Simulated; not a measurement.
CdTe:
```yaml
crystal:
  lattice:
    - [4.68385, 0.00000, 0.00000]
    - [-2.34192, 4.05633, 0.00000]
    - [0.00000, 0.00000, 27.00000]
  atoms:
    - { symbol: Cd, position: [0.33333, 0.66667, 0.50758] }
    - { symbol: Te, position: [0.66667, 0.33333, 0.49242] }
```
The layer is periodic in x and y and isolated along z.

Relaxed with r²SCAN+D4. Special points in fractions of this cell's reciprocal vectors: Γ (0.000, 0.000, 0.000); M (0.500, 0.000, 0.000); K (0.333, 0.333, 0.000).

Problem. List the band energies nearest the valence-band maximum at these points for plane-wave PAW r²SCAN+D4.

Solution. In eV from the valence-band maximum; about four levels below and three above (degenerate sets whole), none deeper than 8.9 eV; … stands for higher levels left out; points with the same levels are listed once.

```
k                    below        above
-  -----------------------  -----------
Γ    -7.84 -1.25 0.00 0.00  1.68 4.78 …
M  -7.57 -3.75 -1.16 -0.28  3.03 4.02 …
K  -7.47 -3.64 -2.23 -0.12       3.66 …
```

Space group P3m1 (buckled honeycomb). The layer was typed in or built on a layer type; whether it exists free-standing was not checked. Symmetry was held in the r²SCAN+D4 relaxation; whether a distortion lowers the energy is not shown. Scalar-relativistic: spin–orbit coupling is off unless named, which matters more the heavier the elements.

Potentials: the later of the program's two PAW sets.
